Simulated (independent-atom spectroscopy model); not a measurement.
# Ion backscattering of K₂LiBiCl₆

Material: K₂LiBiCl₆, density 2.867 g/cm³ (from a DFT-relaxed cell). Calculated for a thin film: kinematic factor at the mean atomic weight, Rutherford cross section in the laboratory frame with L'Ecuyer screening, area = atoms × cross section. Energy loss, isotope splitting and nuclear resonances are left out, resolution is ideal, and atoms about as light as the ion give no peak.

Input settings:

```yaml
task: "rbs"
elements: ["K", "Li", "Bi", "Cl"]
counts: [2, 1, 1, 6]
density: 2.867   # g/cm^3
ion: "He"
ion_energy: 1.0   # MeV
scattering_angle: 160   # deg
```

Conditions: 1 MeV ⁴He ions, scattering angle 160°.

```csv
energy (keV),assignment,relative intensity,kinematic factor,cross section (b/sr)
77,Li,0.063,0.0773,0.0230
644,Cl,25.4,0.6441,1.55
671,K,10.6,0.6713,1.94
928,Bi,100.0,0.9284,36.6
```

Question: How do the shares of the listed intensity compare with the atomic fractions?

Answer: Bi: 73.5 % of the intensity, 10.0 % of the atoms; Cl: 18.7 % of the intensity, 60.0 % of the atoms; K: 7.8 % of the intensity, 20.0 % of the atoms; Li: 0.0 % of the intensity, 10.0 % of the atoms. The Rutherford cross section grows roughly as Z².
